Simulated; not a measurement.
Unnamed-code input:

Unnamed-code input:
```yaml
crystal:
  lattice:
    - [2.7302334128, 0.0, 0.0]
    - [0.0, 2.7302334128, 0.0]
    - [0.0, 0.0, 3.7303156437]
  atoms:
    - { symbol: Fe, position: [0.0, 0.0, 0.0] }
    - { symbol: Pt, position: [0.5, 0.5, 0.5] }
kpoints:
  mp_grid: { grid: [15, 15, 11] }
  band_path:
    path:
      - [[0.0, 0.0, 0.0], [0.0, 0.5, 0.0], [0.5, 0.5, 0.0], [0.0, 0.0, 0.0], [0.0, 0.0, 0.5], [0.0, 0.5, 0.5], [0.5, 0.5, 0.5], [0.0, 0.0, 0.5]]  # Γ-X-M-Γ-Z-R-A-Z
      - [[0.0, 0.5, 0.0], [0.0, 0.5, 0.5]]  # X-R
      - [[0.5, 0.5, 0.0], [0.5, 0.5, 0.5]]  # M-A
    npoints: 12
hamiltonian:
  xc: r2scan
  pseudopotentials: { paw: { folder: ./paw }, kind: paw }
magnetization: { spin_polarized: true }
scf:
  n_extra_bands: 10
  convergence: { dr2_threshold: 0.0000000001 }
  occupations: { method: gaussian, width: 0.1 }
checkpoint: { write: metal.run }
output:
  forces: true
  stress: true
  eigenvalues: true
  cutoff_correction: 700 eV
  dos:
    e_range: [-15.0, 12.0]
    de: 0.05
    nscf_kmesh: { grid: [23, 23, 17] }
    projected: { site_lists: { cell: [Fe, Pt] } }
```

Output (shortened):

```
Pseudopotentials: kind: paw
Pseudopotential: Fe, paw, valence charge 16
Pseudopotential: Pt, paw, valence charge 18
Functional definition: r2SCAN
Crystal: 2 atoms, lattice volume = 27.806 Å³
Basis set: ecut = 500 eV, 681 PW (Γ), exchange–correlation on 80×80×120 points (64 copies of the dense FFT grid, shifted against one another)
Bands: 27, of which v1, the nominal top of the filled ones, is band 17 counted from 1 (16 counted from 0)
Symmetry: 16 space group operations
Space group: P4/mmm (ITA 123), of the structure as read, at distance tolerance 3.0e-5 Å
k-points: 216 of 2475
PAW frozen core: Fe, regenerated for the run's functional
PAW frozen core: Pt, regenerated for the run's functional
Initial density: superposition of atomic densities (chi_scale 0.1, normalization cell)
Initial wavefunctions: pseudopotential atomic-orbital guess
Eigensolver: davidson
Functional: x = r2scan, c = r2scan; τ floored in thin density (d = 2e-4 eV/Å³)
SCF iter   1: F=—  HF=-17024.459585 eV  |F-HF|=—  |Δ(HF+E_count)|=         —  Δρ=5.54e-2 (↑3.22e-2 ↓5.54e-2)  dr2=1.31e0  dr2_τ=1.90e-2  dr2_m=2.33e-1  M=3.580 μB ∫|m|=3.673 μB  β_m=1.00  ethr=3.10e-3  ⟨swp⟩=4.9  Hψ=46729  notcnv=0  defer=55
Mixer restart at iter 1: flushing history
all-band conjugate gradients solve this SCF's bands
preconditioner: auto → none
SCF iter   2: F=—  HF=-17024.436041 eV  |F-HF|=—  |Δ(HF+E_count)|=   2.35e-2  Δρ=2.66e-2 (↑2.07e-2 ↓2.66e-2)  dr2=6.71e-1  dr2_τ=5.47e-3  dr2_m=8.52e-3  M=3.531 μB ∫|m|=3.747 μB  β_m=1.00  ethr=3.10e-3  ⟨swp⟩=2.0  Hψ=17502  notcnv=0  defer=1861  κ⁻¹=1.0e0(r=1)…
SCF iter   3: F=—  HF=-17024.699009 eV  |F-HF|=—  |Δ(HF+E_count)|=   2.63e-1  Δρ=1.05e-2 (↑9.68e-3 ↓1.05e-2)  dr2=5.87e-2  dr2_τ=4.34e-3  dr2_m=4.32e-4  M=3.545 μB ∫|m|=3.836 μB  β_m=1.00  ethr=1.97e-3  ⟨swp⟩=2.4  Hψ=17362  notcnv=0  defer=1861  κ⁻¹=4.2e-1(r=2)
SCF iter   4: F=—  HF=-17024.767738 eV  |F-HF|=—  |Δ(HF+E_count)|=         —  Δρ=6.08e-3 (↑6.08e-3 ↓5.96e-3)  dr2=1.46e-2  dr2_τ=3.90e-4  dr2_m=3.24e-4  M=3.564 μB ∫|m|=3.875 μB  β_m=1.00  ethr=1.73e-4  ⟨swp⟩=2.0  Hψ=17097  notcnv=0  defer=1849
Mixer restart at iter 4: flushing history
SCF iter   5: F=—  HF=-17024.794975 eV  |F-HF|=—  |Δ(HF+E_count)|=   2.72e-2  Δρ=4.26e-3 (↑4.12e-3 ↓4.26e-3)  dr2=6.11e-3  dr2_τ=2.73e-4  dr2_m=7.61e-6  M=3.565 μB ∫|m|=3.876 μB  β_m=1.00  ethr=4.29e-5  ⟨swp⟩=1.6  Hψ=12991  notcnv=0  defer=1865  κ⁻¹=1.0e0(r=1)…
SCF iter   6: F=—  HF=-17024.822168 eV  |F-HF|=—  |Δ(HF+E_count)|=   2.72e-2  Δρ=2.26e-3 (↑1.80e-3 ↓2.26e-3)  dr2=1.84e-3  dr2_τ=4.70e-5  dr2_m=6.32e-5  M=3.557 μB ∫|m|=3.869 μB  β_m=1.00  ethr=1.80e-5  ⟨swp⟩=2.1  Hψ=19204  notcnv=0  defer=1871  κ⁻¹=2.9e-1(r=2)
SCF iter   7: F=—  HF=-17024.828129 eV  |F-HF|=—  |Δ(HF+E_count)|=   5.96e-3  Δρ=1.07e-3 (↑7.75e-4 ↓1.07e-3)  dr2=3.90e-4  dr2_τ=1.10e-5  dr2_m=1.91e-5  M=3.553 μB ∫|m|=3.866 μB  β_m=1.00  ethr=5.41e-6  ⟨swp⟩=2.0  Hψ=18834  notcnv=0  defer=1871  κ⁻¹=4.2e-2(r=3)
SCF iter   8: F=—  HF=-17024.829287 eV  |F-HF|=—  |Δ(HF+E_count)|=   1.16e-3  Δρ=4.40e-4 (↑3.40e-4 ↓4.40e-4)  dr2=8.84e-5  dr2_τ=1.09e-6  dr2_m=1.20e-6  M=3.550 μB ∫|m|=3.863 μB  β_m=1.00  ethr=1.15e-6  ⟨swp⟩=2.0  Hψ=18348  notcnv=0  defer=1871  κ⁻¹=2.6e-3(r=4)
SCF iter  17: F=-17024.829487 eV  HF=-17024.829487 eV  |F-HF|=1.09e-11  |Δ(HF+E_count)|=  1.86e-10  Δρ=2.23e-7 (↑1.21e-7 ↓2.23e-7)  dr2=2.98e-11  dr2_τ=3.29e-13  dr2_m=1.03e-12  M=3.548 μB ∫|m|=3.861 μB  ethr=1.00e-12  ⟨swp⟩=7.8  Hψ=54403  notcnv=0
SCF 1 converged in 17 iterations: F = -17024.829487 eV  dr2 = 2.98e-11
Stability not checked (another_mixer)
NSCF: frozen V_eff on 111 k-points
NSCF: frozen V_eff on 702 k-points
SCF converged after 17 iterations
Magnetization: 3.5481 μB (18.7740 up, 15.2260 down)
Absolute magnetization: 3.8622 μB (∫|ρ↑−ρ↓|, with the PAW one-centre terms)
Spin contamination: 0.1441 ħ² per cell (⟨S²⟩ above its minimum at these occupations)
Per-site moments (μB) at R_I (Å): [(3.2813169084520077, 1.1073071311083493), (0.39862499889866554, 1.1073071311083493)]
Free energy (F): -17024.829487 eV
Harris-Foulkes:  -17024.829487 eV  (|F-HF|=1.09e-11)
Internal energy: -17024.822730 eV  (E = F + TS)
E sigma→0 (E₀):  -17024.826108 eV
Entropy (-TS):   -0.006758 eV (-3.379 meV/atom)
Estimated correction to a cutoff of 700 eV: -0.004383 eV
Fermi energy:    20.342971 eV
--- Per-component energies (eV) ---
  E_band       = -418.116182
  E_kinetic    = 922.990300
  E_local      = -3682.592613  (includes V_loc(G=0)·N_el)
  E_nonlocal   = 499.900768
  E_hartree    = 1473.086318
  E_xc         = -325.376614
  E_vxc        = -456.156495  (∫ρ·V_xc dr)
  E_paw        = -10905.017272  (= ΣΔE_a)
  E_vpaw       = -679.603052  (= ΣTr[D̂ρ^β])
  E_aug_tail   = -0.000388  (compensation charges beyond the density's cutoff)
  E_vtau       = 31.172623  (kinetic-family band-sum trace: ∫τ·v_τ [+ j·A + Jᵃ·Aᵃ] dr)
  E_ewald      = -5007.292138
  E_core_change = -0.521091  (= ΣΔE_core)
  E_smearing   = -0.006758  (= −TS)
  E_closure    = 0.000000  (closes the sum)
  Σ components = -17024.829487   (vs F -17024.829487, Δ=0.00e0)
  [band-id]    e_kinetic+e_local+e_nonlocal+2·e_hartree+e_vxc+e_vpaw+e_augmentation_tail+e_vtau = -418.116220   (vs E_band -418.116182, Δ=-3.80e-5)
--- Forces (eV/Å), atoms counted from 1 ---
  atom   1  Fe     0.00000000     0.00000000     0.00000000
  atom   2  Pt     0.00000000     0.00000000     0.00000000
  max |Σ_I F_I| component: 0.0 eV/Å
--- Stress (GPa, compression-positive) ---
       -0.003692       0.000000       0.000000
        0.000000      -0.003692       0.000000
        0.000000       0.000000       0.002139
  P = ⅓ Tr σ = -0.0017 GPa (-0.017 kbar)
  The stress holds the Pulay correction. Without it, at fixed plane waves, as pw.x and ABINIT print it: P = -0.1326 GPa
  The stress includes an estimate of the error left by incomplete SCF convergence (largest component -0.0002 GPa).
--- Band table (eV; the first three rows and the last of 432) ---
  k-point 0 ↑: bands = ["-80.5734", "-72.9520", "-37.8415", "-37.4840", "-37.4840", "-34.1324", "-34.0151", "-34.0151", "10.3071", "13.4101", "13.7194", "16.1381", "16.1381", "16.5660", "17.1911", "17.5314", "19.3589", "19.3589", "19.4797", "22.5627", "30.0958", "32.2513", "32.2513", "37.9252", "39.2903", "40.2966", "42.3930"]
  k-point 1 ↑: bands = ["-80.5734", "-72.9520", "-37.8411", "-37.4839", "-37.4839", "-34.1337", "-34.0153", "-34.0153", "10.4148", "13.4596", "13.7542", "16.1776", "16.1776", "16.5162", "17.2026", "17.4806", "19.2650", "19.2650", "19.4648", "22.0080", "30.7730", "32.4698", "32.4698", "37.5738", "39.7975", "40.2101", "42.2775"]
  k-point 2 ↑: bands = ["-80.5734", "-72.9521", "-37.8400", "-37.4836", "-37.4836", "-34.1374", "-34.0156", "-34.0156", "10.7272", "13.5984", "13.8543", "16.2943", "16.2943", "16.3762", "17.2343", "17.3364", "19.0073", "19.0073", "19.4241", "20.7601", "32.3645", "33.0979", "33.0979", "37.0480", "39.9811", "40.7635", "41.8594"]
  k-point 215 ↓: bands = ["-80.2174", "-68.0189", "-33.8867", "-33.8859", "-33.6773", "-32.7968", "-32.7961", "-32.7793", "14.1220", "15.2380", "15.2738", "18.1043", "18.9269", "18.9734", "19.2005", "21.3620", "21.6854", "22.2352", "27.1705", "27.9729", "28.6249", "29.7074", "29.7918", "29.9373", "31.0659", "33.7206", "44.4320"]
  band table: 27 of 27 bands, residual norms ≤ 1.0e-3 eV
```

Cost: around 2.6 core-minutes (rough) on shared cores.

The cell was relaxed with r²SCAN under the symmetry of its start. The run started spin-polarised, from site moments left out of the input above, and ended ferromagnetic. That order was chosen from 5 collinear starts compared on coarse meshes (ties went to the first, and starts can fall back to one state), not a proven ground state. Textbook magnetic order: ferromagnetic. Other orbital occupations within this spin state were not tried. For itinerant 3d metals, meta-GGAs of the SCAN family and hybrids are commonly reported to give too large moments. Axis ratios of metals converge slowly with the k-mesh, so a and c are less sure than the volume. Spin–orbit coupling is left out wherever it is not named.

Potentials: the earlier of the program's two PAW sets. The files were generated under PBE; for other functionals the program regenerates the frozen cores, and for LDA and PBEsol the local potential too.

The unnamed code is a plane-wave DFT program.
